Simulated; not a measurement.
Ca (hcp (Mg type), P6_3/mmc) under volume change, PBEsol in a plane-wave PAW code, shape and atoms relaxed at each volume.

| V (Å³/atom) | E − E(relaxed) (meV/atom) | P (GPa) |
|---|---|---|
| 37.091 | 21.3 | 1.99 |
| 38.314 | 9.1 | 1.24 |
| 39.536 | 2.2 | 0.58 |
| 40.759 | 0.0 | 0.00 |
| 41.982 | 2.0 | -0.51 |
| 43.205 | 7.6 | -0.96 |
| 44.428 | 16.4 | -1.35 |

Question: What does a third-order Birch–Murnaghan fit give for V₀, B₀ and B′?

Answer: V₀ = 40.76 Å³/atom, B₀ = 18.1 GPa, B′ = 3.3.

The workflow started from an entry of the Crystallography Open Database (COD, 723 K), which files this formula under 3 space groups. It is not the phase usual at ambient conditions (space group No. 225). The cell was relaxed with PBEsol under the symmetry of its start; its stability against distortions is not shown here.

Potentials: the earlier of the program's two PAW sets. The files were generated under PBE; for other functionals the program regenerates the frozen cores, and for LDA and PBEsol the local potential too.
